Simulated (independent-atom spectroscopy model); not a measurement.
Calculated: angle-resolved photoelectron peak ratio of a uniform film on a substrate, with effective attenuation lengths from TPP-2M inelastic mean free paths (nominal band gaps) corrected for elastic scattering by the single-scattering albedo, Dirac-Hartree-Slater cross sections, magic-angle geometry in the dipole approximation. Angles are from the surface normal. Film La₂O₃ (6.13 g/cm³) on Al₂O₃ (3.95 g/cm³), photon energy 1486.7 eV, peaks La 3d5/2 (film) and Al 2s (substrate).

Attenuation lengths: 1.12 nm for the film peak in the film, 2.06 nm for the substrate peak in the film and 2.81 nm in the substrate.

Task: The model is R = R∞·[1 − exp(−d/(L_f cos θ))]/exp(−d/(L_s cos θ)), with L_f and L_s the lengths of the film and substrate peaks in the film, and R∞ = 7.064 the ratio of the two bulk signals. How thick is the film?

| emission angle (°) | film/substrate ratio |
| --- | --- |
| 0 | 12.6 |
| 10 | 12.8 |
| 20 | 13.6 |
| 30 | 15.1 |
| 40 | 17.9 |
| 45 | 20.0 |
| 50 | 23.1 |
| 55 | 27.7 |

Result: d = 1.7 nm. At normal emission 1 − exp(−d/L_f) = 0.780 and exp(−d/L_s) = 0.438, which gives R ≈ 12.6.
